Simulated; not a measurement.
Cd started on a Ba site and Cd started on a Ba site, 6.88 Å apart on the ideal sites in cubic perovskite BaTiO3, 40 atoms, charge 0

All numbers come from an electronic-structure code (PAW, plane waves, no spin–orbit coupling) at the single k point (¼, ¼, ¼) without its symmetry partners. The atoms were relaxed with PBEsol in a fixed cell; other functionals are single points on those atoms unless said otherwise. The valence top and gap of the host come from its small cell on a dense mesh, with the band extrema sought between the mesh points, lined up by the mean potential, PBEsol gap 1.81 eV, r²SCAN gap 2.22 eV.

Cell: a = 7.940 Å, b = 7.940 Å, c = 7.940 Å, α = 90.00°, β = 90.00°, γ = 90.00°.

Nearest atoms after relaxation, from the placed atom (for vacancies from the middle of the vacant sites): O at 2.32 Å, O at 2.33 Å, O at 2.48 Å, O at 2.48 Å, O at 2.69 Å, O at 2.84 Å, O at 2.84 Å, O at 2.97 Å.

Chemical potentials μ are those of reference phases of the elements at zero temperature by the same functional (the usual solids, diamond for C, grey Sn, and the molecules H2, N2, O2, F2, Cl2, Br2 and S8).

```tsv
functional	E(defect) − E(host) − Σ nμ + q·E_VBM (eV)	monopole (eV)	alignment (eV)	formation energy at E_F = VBM (eV)	moment (μB)	wall time, shared host
PBEsol	10.52	0.00	0.00	10.52	0 (no spin)	22 s (relaxation)
```

Estimate the formation energy and moment that r²SCAN gives on these atoms.

10.24 eV at E_F = VBM, moment 0 (no spin).

All elements are taken at their own reference at once; growth conditions shift these energies, within the limits that competing phases set.

The ideal cubic host may itself distort, and that gain is in these energies.

One k point and a cell of this size can leave errors of several tenths of an eV in such numbers.

Hardware used for the timed runs behind this: 8 threads of Arm Neoverse V2 or Intel Xeon 6975P-C, plus one NVIDIA GB300 GPU for one of the runs. The machines were shared with other jobs. The program was a development build.
